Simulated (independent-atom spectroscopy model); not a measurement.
Angle-resolved photoemission from 5.9 nm Pd on Si

Calculated: angle-resolved photoelectron peak ratio of a uniform film on a substrate, with effective attenuation lengths from TPP-2M inelastic mean free paths (nominal band gaps) corrected for elastic scattering by the single-scattering albedo, Dirac-Hartree-Slater cross sections, magic-angle geometry in the dipole approximation. Angles are from the surface normal. Film Pd (11.26 g/cm³) on Si (2.33 g/cm³), photon energy 9251.7 eV, peaks Pd 2p3/2 (film) and Si 1s (substrate).

Attenuation lengths: 5.34 nm for the film peak in the film, 6.38 nm for the substrate peak in the film and 12.1 nm in the substrate.

The ratio is R = R∞·[1 − exp(−d/(L_f cos θ))]/exp(−d/(L_s cos θ)), with L_f and L_s the first two lengths and R∞ = 2.581 the ratio of the bulk signals, which holds the third.

```
emission angle (°)  film/substrate ratio
                 0                  4.35
                10                  4.45
                20                  4.77
                30                  5.41
                40                  6.59
                45                  7.54
                50                  8.92
                55                  11.0
```
